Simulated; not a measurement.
Problem. YPd3 (Cu3Au type, Pm-3m) is relaxed with the unnamed program at the LDA level (PAW). What lattice parameters of the conventional cell result?

Solution. a = 4.016 Å.

The first step of the workflow began from a Materials Project structure, measured or hypothetical; the Crystallography Open Database files this formula in space group No. 221, but the cells were not matched. Whether it is the stable phase at ambient conditions was not checked. The LDA relaxation kept the symmetry of its start; of distortions, only those at the zone centre were tested. The run is not spin-polarised.

Potentials: the later of the program's two PAW sets.
